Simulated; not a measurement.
Input file for the program:

Input:
```yaml
crystal:
  lattice:
    - [1.5668656201, -5.5395005839, 0.0]
    - [1.5668656201, 5.5395005839, 0.0]
    - [0.0, 0.0, 4.9320713055]
  atoms:
    - { symbol: P, position: [0.0700093342, 0.9299906658, 0.3825518246] }
    - { symbol: P, position: [0.9299906658, 0.0700093343, 0.8825518246] }
    - { symbol: P, position: [0.7971208391, 0.2028791609, 0.2005831704] }
    - { symbol: P, position: [0.2028791609, 0.7971208391, 0.7005831704] }
    - { symbol: W, position: [0.4067950628, 0.5932049372, 0.499865005] }
    - { symbol: W, position: [0.5932049372, 0.4067950628, 0.999865005] }
kpoints:
  mp_grid: { grid: [14, 14, 8] }
basis: { xc_grid: 2 }
hamiltonian:
  xc: lda
  pseudopotentials: { paw: { folder: ./paw }, kind: paw }
scf:
  occupations: { method: gaussian, width: 0.05 }
relax:
  f_tol: 0.002
  max_steps: 60
  cell: { stress_tol: 0.015 }
output: { eigenvalues: true }
```

Output (shortened):

```
Pseudopotential: P, paw, valence charge 5
Pseudopotential: W, paw, valence charge 14
Functional definition: SPW92
Crystal: 6 atoms, lattice volume = 85.617 Å³
Basis set: ecut = 420 eV, 1683 PW (Γ), exchange–correlation on 80×80×72 points (8 copies of the dense FFT grid, shifted against one another)
Bands: 30, of which v1, the nominal top of the filled ones, is band 24 counted from 1 (23 counted from 0)
Symmetry: 4 space group operations
Space group: Cmc21 (ITA 36), of the structure as read, at distance tolerance 4.4e-5 Å
k-points: 285 of 1568 (time reversal used)
SCF 1 converged in 7 iterations: F = -23168.269450 eV  dr2 = 5.17e-8
relax step   1: F+E_penalty+E_count = -23168.26945016 eV  Δ(F+E_penalty+E_count) = +0.000e0 eV  max|allowed force component| = 1.941e-2 eV/Å  Δτ_max = 0.0000 Å  P = -0.017 GPa  Ω = 85.617 Å³  (7 SCF iters, dr2 threshold 1.00e-7 eV, accepted)
Crystal: 6 atoms, lattice volume = 85.598 Å³
Basis set: ecut = 420 eV, 1675 PW (Γ), exchange–correlation on 80×80×72 points (8 copies of the dense FFT grid, shifted against one another)
SCF 2 converged in 5 iterations: F = -23168.269402 eV  dr2 = 2.36e-9
relax step   2: F+E_penalty+E_count = -23168.26940221 eV  Δ(F+E_penalty+E_count) = +4.795e-5 eV  max|allowed force component| = 1.163e-2 eV/Å  Δτ_max = 0.0020 Å  P = +0.011 GPa  Ω = 85.598 Å³  energy of the carried Pulay correction = +5.017e-6 eV  (5 SCF …
Crystal: 6 atoms, lattice volume = 85.606 Å³
SCF 3 converged in 7 iterations: F = -23168.269509 eV  dr2 = 5.58e-13
relax step   3: F+E_penalty+E_count = -23168.26950924 eV  Δ(F+E_penalty+E_count) = -5.908e-5 eV  max|allowed force component| = 3.362e-3 eV/Å  Δτ_max = 0.0011 Å  P = +0.006 GPa  Ω = 85.606 Å³  energy of the carried Pulay correction = +3.037e-6 eV  (7 SCF iters, accepted)
Crystal: 6 atoms, lattice volume = 85.606 Å³
SCF 4 converged in 4 iterations: F = -23168.269510 eV  dr2 = 1.34e-10
relax step   4: F+E_penalty+E_count = -23168.26950970 eV  Δ(F+E_penalty+E_count) = -4.518e-7 eV  max|allowed force component| = 2.080e-3 eV/Å  Δτ_max = 0.0001 Å  P = +0.005 GPa  Ω = 85.606 Å³  energy of the carried Pulay correction = +2.898e-6 eV  (4 SCF …
Crystal: 6 atoms, lattice volume = 85.608 Å³
SCF 5 converged in 4 iterations: F = -23168.269510 eV  dr2 = 5.52e-11
relax step   5: F+E_penalty+E_count = -23168.26950973 eV  Δ(F+E_penalty+E_count) = -3.188e-8 eV  max|allowed force component| = 2.126e-4 eV/Å  Δτ_max = 0.0001 Å  P = +0.001 GPa  Ω = 85.608 Å³  energy of the carried Pulay correction = +2.548e-6 eV  (4 SCF …
Crystal: 6 atoms, lattice volume = 85.608 Å³
SCF 6 converged in 4 iterations: F = -23168.269506 eV  dr2 = 1.65e-12
relax step   6: F+E_penalty+E_count = -23168.26950575 eV  Δ(F+E_penalty+E_count) = +3.982e-6 eV  max|allowed force component| = 2.132e-4 eV/Å  Δτ_max = 0.0000 Å  P = +0.001 GPa  Ω = 85.608 Å³  stress off target by 2.41e-3 GPa  SCF on the basis re-selected at …
SCF converged after 4 iterations
Stability not checked: this state was not tested for a lower state beside it, because too few of the mixer's solves of this state at the end of the SCF gave a …
Free energy (F): -23168.269506 eV
Harris-Foulkes:  -23168.269506 eV  (|F-HF|=0.00e0)
Internal energy: -23168.268090 eV  (E = F + TS)
E sigma→0 (E₀):  -23168.268798 eV
Entropy (-TS):   -0.001416 eV (-0.236 meV/atom)
Fermi energy:    15.647452 eV
--- Per-component energies (eV) ---
  E_band       = -191.167644
  E_kinetic    = 1140.326081
  E_local      = -1962.675371  (includes V_loc(G=0)·N_el)
  E_nonlocal   = 93.744725
  E_hartree    = 812.681514
  E_xc         = -829.639432
  E_vxc        = -720.027585  (∫ρ·V_xc dr)
  E_paw        = -18766.273473  (= ΣΔE_a)
  E_vpaw       = -367.898795  (= ΣTr[D̂ρ^β])
  E_aug_tail   = 0.000303  (compensation charges beyond the density's cutoff)
  E_ewald      = -3657.468341
  E_core_change = 1.035905  (= ΣΔE_core)
  E_smearing   = -0.001416  (= −TS)
  E_closure    = 0.000000  (closes the sum)
  Σ components = -23168.269506   (vs F -23168.269506, Δ=0.00e0)
--- Forces (eV/Å), atoms counted from 1 ---
  atom   1  P      0.00000000    -0.00021325     0.00006145
  atom   2  P      0.00000000     0.00021325     0.00006145
  atom   3  P      0.00000000    -0.00015531    -0.00008145
  atom   4  P      0.00000000     0.00015531    -0.00008145
  atom   5  W      0.00000000     0.00012209     0.00002003
  atom   6  W      0.00000000    -0.00012209     0.00002003
  max |Σ_I F_I| component: 5.00e-8 eV/Å
--- Stress (GPa, compression-positive) ---
        0.002407       0.000000       0.000000
        0.000000       0.001576       0.000000
        0.000000       0.000000      -0.000163
  P = ⅓ Tr σ = 0.0013 GPa (0.013 kbar)
--- Band table (eV; the first three rows and the last of 285) ---
  k-point 0: bands = ["-58.3416", "-58.3343", "-22.6661", "-22.6646", "-22.6463", "-22.6134", "-22.5433", "-22.5299", "0.1626", "3.0106", "5.1742", "5.9268", "8.0116", "8.9268", "10.0913", "10.7541", "11.4540", "12.9746", "13.0005", "13.0732", "13.4388", …
  k-point 1: bands = ["-58.3413", "-58.3345", "-22.6654", "-22.6639", "-22.6470", "-22.6172", "-22.5412", "-22.5294", "0.2605", "2.9627", "5.1964", "5.5721", "8.3178", "8.9695", "9.4385", "11.2789", "11.6600", "12.7009", "12.9081", "13.0726", "13.8153", …
  k-point 2: bands = ["-58.3405", "-58.3353", "-22.6632", "-22.6614", "-22.6492", "-22.6265", "-22.5366", "-22.5283", "0.5486", "2.7303", "5.1267", "5.2433", "8.1471", "8.6058", "9.7987", "11.7426", "12.0664", "12.4004", "12.6006", "13.1884", "14.1708", …
  k-point 284: bands = ["-58.3379", "-58.3379", "-22.6561", "-22.6561", "-22.6535", "-22.6535", "-22.5239", "-22.5239", "2.2114", "2.2114", "3.5948", "3.5948", "9.7749", "9.7749", "11.1198", "11.1198", "12.3667", "12.3667", "12.5488", "12.5488", "13.8179", …
--- Relaxed structure (5 steps of the walk, 4 accepted, 1 SCFs on fresh bases) ---
  F+E_penalty+E_count = -23168.26950575 eV   max|allowed force component| = 2.132e-4 eV/Å   (the final SCF, on the basis selected at the relaxed cell)
  cell:  # Å, volume = 85.6076 Å³
    - [1.5659007863072916, -5.540846558089108, 0.0]
    - [1.5659007863072916, 5.540846558089108, 0.0]
    - [0.0, 0.0, 4.933351511715868]
  atoms:
    - { symbol: P, position: [0.06997797087327484, 0.9300220291267254, 0.3825626226618031] }
    - { symbol: P, position: [0.9300220291267254, 0.06997797087327484, 0.8825626226618031] }
    - { symbol: P, position: [0.7971202222175673, 0.20287977778243294, 0.20048988999686584] }
    - { symbol: P, position: [0.20287977778243294, 0.7971202222175673, 0.700489889996866] }
    - { symbol: W, position: [0.40669871647323796, 0.5933012835267623, 0.4999474873413312] }
    - { symbol: W, position: [0.5933012835267623, 0.40669871647323796, 0.9999474873413311] }
```

Cost: around 5 core-minutes (rough) on shared cores.

Space group Cmc2_1. The first step of the workflow began from a Materials Project structure, measured or hypothetical; the Crystallography Open Database files this formula in space group No. 36, but the cells were not matched. Its standing as an ambient phase is unchecked. The cell was relaxed with LDA under the symmetry of its start; its stability against distortions is not shown here. The run is not spin-polarised. Spin–orbit coupling is left out wherever it is not named.

Potentials: the earlier of the program's two PAW sets. The files were generated under PBE; for other functionals the program regenerates the frozen cores, and for LDA and PBEsol the local potential too.

The program is a plane-wave DFT code.
